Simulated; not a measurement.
Input for the program (plane-wave DFT, PAW):

```yaml
crystal:
  lattice:
    - [4.0781748867, 0.0, 0.0]
    - [-2.0390874434, 3.531803053, 0.0]
    - [0.0, 0.0, 2.6191535938]
  atoms:
    - { symbol: Li, position: [0.3333333333, 0.6666666667, 0.5] }
    - { symbol: Li, position: [0.6666666667, 0.3333333333, 0.5] }
    - { symbol: Pd, position: [0.0, 0.0, 0.0] }
basis:
  ecutwfc: 500
kpoints:
  mp_grid: { grid: [12, 12, 16] }
hamiltonian:
  xc: r2scan
scf:
  occupations: { method: gaussian, width: 0.1 }
output:
  forces: true
  stress: true
  eigenvalues: true
  write_density: true
  write_potential: true
  elf: true
  volumetric_format: npy
relax:
  adjacent_minimum: "off"
  f_tol: 0.01
  max_steps: 30
  cell: { stress_tol: 0.1, fix: [volume] }
```

Launched with
```bash
dft run input.yaml --threads 1 --pin off --max-ram 2560MiB --backend cpu --events-out ev --progress --plain --runs-dir out
```

Method: DFT r2SCAN, scalar-relativistic, plane waves, PAW.

Part of what the program printed, abridged:

```
Pseudopotentials: kind: paw
Pseudopotential: Li, paw, valence charge 3, recommended cutoff 500 eV (meta_gga)
Pseudopotential: Pd, paw, valence charge 18, recommended cutoff 500 eV (meta_gga)
Functional definition: r2SCAN
Crystal: 3 atoms, lattice volume = 37.724 Å³
Basis set: ecut = 500 eV, 963 PW (Γ), exchange–correlation on 120×120×80 points (64 copies of the dense FFT grid, shifted against one another)
Bands: 16, of which v1, the nominal top of the filled ones, is band 12 counted from 1 (11 counted from 0)
Symmetry: 24 space group operations
Space group: P6/mmm (ITA 191), of the structure as read, at distance tolerance 3.4e-5 Å
k-points: 171 of 2304
Initial density: superposition of atomic densities (neutral atoms: chi_scale 0, normalization atom), corrected by the library's trained network
Initial wavefunctions: pseudopotential atomic-orbital guess
Functional: x = r2scan, c = r2scan; τ floored in thin density (d = 2e-4 eV/Å³)
SCF iter   1: F=—  HF=-7396.934653 eV  |F-HF|=—  |Δ(HF+E_count)|=         —  Δρ=1.13e-2  dr2=5.23e-2  dr2_τ=1.93e-2  ethr=1.77e-3  ⟨swp⟩=5.2  Hψ=12793  notcnv=0
SCF iter   2: F=—  HF=-7396.986923 eV  |F-HF|=—  |Δ(HF+E_count)|=   5.23e-2  Δρ=5.46e-3  dr2=8.51e-3  dr2_τ=7.04e-4  ethr=2.18e-4  ⟨swp⟩=2.6  Hψ=5873  notcnv=0  defer=26
SCF iter   3: F=—  HF=-7396.985816 eV  |F-HF|=—  |Δ(HF+E_count)|=   1.11e-3  Δρ=1.35e-3  dr2=9.94e-4  dr2_τ=8.82e-5  ethr=3.55e-5  ⟨swp⟩=2.0  Hψ=4762  notcnv=0  defer=26
SCF iter   4: F=—  HF=-7396.985842 eV  |F-HF|=—  |Δ(HF+E_count)|=   2.59e-5  Δρ=5.83e-4  dr2=1.88e-4  dr2_τ=1.15e-5  ethr=4.14e-6  ⟨swp⟩=2.0  Hψ=3579  notcnv=0  defer=26
SCF iter   5: F=—  HF=-7396.985820 eV  |F-HF|=—  |Δ(HF+E_count)|=   2.19e-5  Δρ=1.02e-4  dr2=2.92e-6  dr2_τ=4.29e-7  ethr=7.85e-7  ⟨swp⟩=2.0  Hψ=3239  notcnv=0  defer=26
SCF iter   6: F=—  HF=-7396.985828 eV  |F-HF|=—  |Δ(HF+E_count)|=   7.76e-6  Δρ=3.33e-5  dr2=5.02e-7  dr2_τ=2.77e-8  ethr=1.22e-8  ⟨swp⟩=2.5  Hψ=4510  notcnv=0  defer=26
SCF iter   7: F=-7396.985828 eV  HF=-7396.985828 eV  |F-HF|=9.63e-9  |Δ(HF+E_count)|=   4.92e-7  Δρ=1.06e-5  dr2=7.90e-8  dr2_τ=2.34e-9  ethr=4.17e-10  ⟨swp⟩=8.6  Hψ=17280  notcnv=0
SCF 1 converged in 7 iterations: F = -7396.985828 eV  dr2 = 7.90e-8
relax step   1: F+E_penalty+E_count = -7396.98582826 eV  Δ(F+E_penalty+E_count) = +0.000e0 eV  max|allowed force component| = 4.626e-18 eV/Å  Δτ_max = 0.0000 Å  P = +6.095 GPa  Ω = 37.724 Å³  fix = [volume]  reactions: volume +6.095 GPa (7 SCF iters, dr2 threshold 1.00e-7 eV, accepted)
Initial density: handed on by an earlier stage of this run
Initial wavefunctions: those handed on with the density
SCF iter   1: F=—  HF=-7396.985155 eV  |F-HF|=—  |Δ(HF+E_count)|=         —  Δρ=2.84e-4  dr2=1.35e-5  dr2_τ=9.25e-4  ethr=3.72e-7  ⟨swp⟩=2.1  Hψ=15641  notcnv=0
SCF iter   2: F=—  HF=-7396.986425 eV  |F-HF|=—  |Δ(HF+E_count)|=   1.27e-3  Δρ=2.66e-4  dr2=1.51e-5  dr2_τ=1.04e-6  ethr=5.63e-8  ⟨swp⟩=2.8  Hψ=5026  notcnv=0
SCF iter   3: F=—  HF=-7396.986427 eV  |F-HF|=—  |Δ(HF+E_count)|=   1.33e-6  Δρ=1.59e-4  dr2=6.10e-6  dr2_τ=5.48e-7  ethr=5.63e-8  ⟨swp⟩=2.0  Hψ=3687  notcnv=0
SCF iter   4: F=—  HF=-7396.986428 eV  |F-HF|=—  |Δ(HF+E_count)|=   1.63e-6  Δρ=7.93e-5  dr2=3.47e-6  dr2_τ=2.54e-7  ethr=2.54e-8  ⟨swp⟩=2.0  Hψ=3700  notcnv=0
SCF iter   5: F=—  HF=-7396.986428 eV  |F-HF|=—  |Δ(HF+E_count)|=   2.30e-7  Δρ=5.12e-5  dr2=1.27e-6  dr2_τ=1.42e-8  ethr=1.45e-8  ⟨swp⟩=1.0  Hψ=2736  notcnv=0
SCF iter   6: F=-7396.986428 eV  HF=-7396.986428 eV  |F-HF|=1.17e-7  |Δ(HF+E_count)|=   7.58e-8  Δρ=2.16e-5  dr2=2.08e-7  dr2_τ=2.80e-9  ethr=1.25e-9  ⟨swp⟩=5.7  Hψ=15430  notcnv=0
SCF 2 converged in 6 iterations: F = -7396.986428 eV  dr2 = 2.08e-7
relax step   2: F+E_penalty+E_count = -7396.98642790 eV  Δ(F+E_penalty+E_count) = -5.996e-4 eV  max|allowed force component| = 8.481e-18 eV/Å  Δτ_max = 0.0000 Å  P = +5.910 GPa  Ω = 37.724 Å³  energy of the carried Pulay correction = -3.919e-6 eV  fix = [volume]  reactions: volume +5.910 GPa (6 SCF iters, dr2 threshold 3.00e-7 eV, accepted)
Initial wavefunctions: pseudopotential atomic-orbital guess (no wavefunctions were taken with the density)
SCF iter   1: F=—  HF=-7396.986426 eV  |F-HF|=—  |Δ(HF+E_count)|=         —  Δρ=5.72e-5  dr2=2.56e-7  dr2_τ=1.09e-7  ethr=2.38e-8  ⟨swp⟩=3.1  Hψ=19598  notcnv=0
SCF iter   2: F=—  HF=-7396.986430 eV  |F-HF|=—  |Δ(HF+E_count)|=   3.89e-6  Δρ=3.40e-5  dr2=2.15e-7  dr2_τ=1.09e-7  ethr=1.07e-9  ⟨swp⟩=2.0  Hψ=3751  notcnv=0
SCF iter   3: F=—  HF=-7396.986431 eV  |F-HF|=—  |Δ(HF+E_count)|=   9.31e-7  Δρ=2.14e-5  dr2=3.17e-8  dr2_τ=5.80e-8  ethr=8.96e-10  ⟨swp⟩=2.1  Hψ=3658  notcnv=0
SCF iter   4: F=—  HF=-7396.986432 eV  |F-HF|=—  |Δ(HF+E_count)|=   1.37e-6  Δρ=6.45e-6  dr2=1.83e-9  dr2_τ=5.53e-9  ethr=1.32e-10  ⟨swp⟩=2.2  Hψ=3418  notcnv=0
SCF iter   5: F=—  HF=-7396.986432 eV  |F-HF|=—  |Δ(HF+E_count)|=   1.47e-7  Δρ=9.68e-7  dr2=5.96e-11  dr2_τ=1.23e-10  ethr=1.00e-12  ⟨swp⟩=4.0  Hψ=12952  notcnv=0
SCF iter   6: F=-7396.986432 eV  HF=-7396.986432 eV  |F-HF|=5.46e-12  |Δ(HF+E_count)|=   3.39e-9  Δρ=5.91e-8  dr2=6.66e-13  dr2_τ=2.75e-13  ethr=1.00e-12  ⟨swp⟩=5.0  Hψ=10621  notcnv=0
SCF 3 converged in 6 iterations: F = -7396.986432 eV  dr2 = 6.66e-13
SCF converged after 6 iterations
Free energy (F): -7396.986432 eV
Harris-Foulkes:  -7396.986432 eV  (|F-HF|=5.46e-12)
Internal energy: -7396.983961 eV  (E = F + TS)
E sigma→0 (E₀):  -7396.985197 eV
Entropy (-TS):   -0.002471 eV (-0.824 meV/atom)
Fermi energy:    9.824600 eV
--- Per-component energies (eV) ---
  E_band       = -471.524998
  E_kinetic    = 564.870097
  E_local      = -2921.384515  (includes V_loc(G=0)·N_el)
  E_nonlocal   = 150.056722
  E_hartree    = 1180.799043
  E_xc         = -182.666706
  E_vxc        = -265.919541  (∫ρ·V_xc dr)
  E_paw        = -3816.211263  (= ΣΔE_a)
  E_vpaw       = -380.773500  (= ΣTr[D̂ρ^β])
  E_aug_tail   = -0.000107  (compensation charges beyond the density's cutoff)
  E_vtau       = 20.027719  (kinetic-family band-sum trace: ∫τ·v_τ [+ j·A + Jᵃ·Aᵃ] dr)
  E_ewald      = -2371.995146
  E_core_change = -0.452087  (= ΣΔE_core)
  E_smearing   = -0.002471  (= −TS)
--- Forces (eV/Å), atoms counted from 1 ---
  atom   1  Li     0.00000000     0.00000000     0.00000000
  atom   2  Li     0.00000000     0.00000000     0.00000000
  atom   3  Pd     0.00000000     0.00000000     0.00000000
--- Stress (GPa, compression-positive) ---
        5.928370       0.000000       0.000000
        0.000000       5.928370       0.000000
        0.000000       0.000000       5.869824
  P = ⅓ Tr σ = 5.9089 GPa (59.089 kbar)
--- Band table (eV; the first three rows and the last of 171) ---
  k-point 0: bands = ["-76.8292", "-41.7153", "-41.7153", "-41.5703", "-37.6465", "-37.5132", "3.9293", "5.4304", "6.2498", "6.2498", "8.4804", "8.4804", "14.3875", "14.3875", "16.2638", "16.2638"]
  k-point 1: bands = ["-76.8279", "-41.7139", "-41.7139", "-41.5847", "-37.6451", "-37.5121", "4.0304", "5.5041", "6.2832", "6.2832", "8.3321", "8.3321", "14.6085", "14.6085", "16.2907", "16.2907"]
  k-point 2: bands = ["-76.8240", "-41.7097", "-41.7097", "-41.6256", "-37.6410", "-37.5092", "4.3088", "5.7397", "6.3800", "6.3800", "7.9523", "7.9523", "15.2097", "15.2097", "16.3708", "16.3708"]
  k-point 170: bands = ["-76.7930", "-41.9405", "-41.6789", "-41.6789", "-37.5487", "-37.5487", "5.6022", "5.6022", "7.1810", "7.1810", "8.4830", "11.3262", "12.1786", "12.1786", "15.8635", "17.7607"]
--- Relaxed structure (2 steps of the walk, 2 accepted, 1 SCFs on fresh bases) ---
  F+E_penalty+E_count = -7396.98643213 eV   max|allowed force component| = 1.195e-17 eV/Å   (the final SCF, on the basis selected at the relaxed cell)
  cell:  # Å, volume = 37.7245 Å³
    - [4.06847410, 0.0, 0.0]
    - [-2.03423705, 3.52340192, 0.0]
    - [0.0, 0.0, 2.63165859]
  atoms:
    - { symbol: Li, position: [0.33333333, 0.66666666, 0.5] }
    - { symbol: Li, position: [0.66666666, 0.33333333, 0.5] }
    - { symbol: Pd, position: [0.0, 0.0, 0.0] }
```

The relaxation met its thresholds.

The run took 45 s on 1 thread of Oxide Virtual Turin-like Processor (Zen 5) (shared host), peak memory 0.55 GiB.